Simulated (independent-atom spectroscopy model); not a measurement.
# Photoelectron survey of YV₆Sn₆

Material: YV₆Sn₆, density 7.66 g/cm³ (from a DFT-relaxed cell). Peak areas are calculated for a homogeneous solid (computed cross sections, dipole angular factors, TPP-2M paths, tabulated binding energies of the elements, no chemical shifts). The TPP-2M gap parameter is set to 0, which shortens the paths if the solid is an insulator. At this photon energy non-dipole terms are ignored and TPP-2M is extrapolated. Listed are full shells bound by more than 14 eV, with kinetic energy above 150 eV and area above 1 % of the strongest (a doublet is listed only if both partners pass the cuts on binding and kinetic energy, and then whole if its stronger partner passes 1 %); Auger lines and the 2s levels of N, O and F are left out, and shallow levels are bands in real solids.

Conditions: photon energy 5414.7 eV, 60° between source and analyser.

Peaks as binding energy (eV) (assignment, relative intensity): 23.9 (Sn 4d5/2, 2.0), 24.9 (Sn 4d3/2, 1.4), 37.2 (V 3p, 1.4), 66.3 (V 3s, 2.2), 83.6 (Sn 4p, 10.8), 137.1 (Sn 4s, 4.9), 298.8 (Y 3p3/2, 2.2), 310.6 (Y 3p1/2, 1.2), 392.0 (Y 3s, 1.9), 484.9 (Sn 3d5/2, 13.9), 493.2 (Sn 3d3/2, 10.0), 512.1 (V 2p3/2, 6.9), 519.8 (V 2p1/2, 3.6), 626.7 (V 2s, 14.4), 714.6 (Sn 3p3/2, 35.6), 756.5 (Sn 3p1/2, 19.6), 884.7 (Sn 3s, 20.9), 2080.0 (Y 2p3/2, 11.3), 2156.0 (Y 2p1/2, 6.1), 2373.0 (Y 2s, 7.0), 3929.0 (Sn 2p3/2, 100.0), 4156.0 (Sn 2p1/2, 48.9), 4465.0 (Sn 2s, 27.6).

Q: How do the shares of the listed intensity compare with the atomic fractions?

A: Sn: 83.6 % of the intensity, 46.2 % of the atoms; Y: 8.4 % of the intensity, 7.7 % of the atoms; V: 8.0 % of the intensity, 46.2 % of the atoms. Subshell cross sections and mean free paths differ from peak to peak.
